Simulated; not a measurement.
Question: Each is relaxed and computed with DFT-r²SCAN with PAW potentials. Which is the only metal?
(A) Ti3GeC2, P6_3/mmc (Ti on 4f, Ti on 2a, Ge on 2b, C on 4f)
(B) TiNi4GeO8, F-43m (Pearson symbol cF56)
(C) CaC2, C2/c (Ca on 4e, C on 8f)
(D) GePdS3, C2/m (Pearson symbol mS20)

Answer: A, Ti3GeC2, P6_3/mmc (Ti on 4f, Ti on 2a, Ge on 2b, C on 4f). Ti3GeC2: metal; TiNi4GeO8: gap 2.07 eV (indirect); CaC2: gap 2.31 eV (indirect); GePdS3: gap 1.49 eV (indirect). Spin orders computed, not proven ground states: TiNi4GeO8, F-43m (Pearson symbol cF56) ferromagnetic. Standing as an ambient phase not checked: Ti3GeC2, P6_3/mmc (Ti on 4f, Ti on 2a, Ge on 2b, C on 4f); TiNi4GeO8, F-43m (Pearson symbol cF56); CaC2, C2/c (Ca on 4e, C on 8f); GePdS3, C2/m (Pearson symbol mS20). Weakly bound layers, chains or molecules computed without a dispersion correction, so cells and soft constants are ill determined: GePdS3, C2/m (Pearson symbol mS20). Perhaps ordered models of mixed-site phases: TiNi4GeO8, F-43m (Pearson symbol cF56). All cells were relaxed under the symmetry of their starts (and spin orders); stability against distortions was not tested throughout. Rows with no word on spin ran without spin polarisation. No Hubbard U is applied. Scalar-relativistic: spin–orbit coupling is off unless named, which matters more the heavier the elements.

Potentials: the later of the program's two PAW sets.
